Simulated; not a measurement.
According to PBE (plane waves, PAW), CoAs₃ in the cubic phase (Im-3; Co on 8c, As on 24g) relaxes to a = 8.265 Å. Co has 6 nearest neighbours from 2.35 Å (octahedral). Against the elements it lies at -0.30 eV/atom, with no fitted shifts.

Electronic character: no gap, with almost no states at the Fermi level (zero-gap or semimetallic).

The workflow started from a Materials Project entry (that database holds measured and hypothetical structures alike); the Crystallography Open Database files this formula in space group No. 204, but the cells were not matched. Whether it is the stable phase at ambient conditions was not checked. The cell was relaxed with PBE under the symmetry of its start; its stability against distortions is not shown here. The run is not spin-polarised. The references are the lowest solids computed at this level, not always the standard phases. Spin–orbit coupling is left out wherever it is not named.

Potentials: the earlier of the program's two PAW sets.
